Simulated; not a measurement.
ZrAs$_{4}$Ge$_{2}$:
```xyz
7
Lattice="3.8268 0.0000 0.0000 -1.9134 3.3141 0.0000 0.0000 0.0000 46.0000" Properties=species:S:1:pos:R:3 pbc="T T F"
As     0.0000     2.2094    17.9911
Ge     1.9134     1.1047    19.0733
As     1.9134     1.1047    21.4549
Zr     0.0000     0.0000    23.0000
As     0.0000     2.2094    24.5451
Ge     0.0000     2.2094    26.9267
As     1.9134     1.1047    28.0089
```
The layer is periodic in x and y and isolated along z.

Relaxed with r²SCAN+D4.

Problem. All from r²SCAN+D4 (plane waves, PAW), unless another level is named. Give the electronic character.

Solution. metallic.

Problem. Predict the work function.

Solution. 4.69 eV.

Problem. What about the gap with spin–orbit coupling?

Solution. none.

Space group P-3m1 (MA2Z4 (octahedral core, outer Z over the far inner Z)-type). The layer was typed in or built on a layer type; whether it exists free-standing was not checked. Symmetry was held in the r²SCAN+D4 relaxation; whether a distortion lowers the energy is not shown. No spin polarisation was allowed. Scalar-relativistic: spin–orbit coupling is off unless named, which matters more the heavier the elements.

Potentials: the later of the program's two PAW sets.
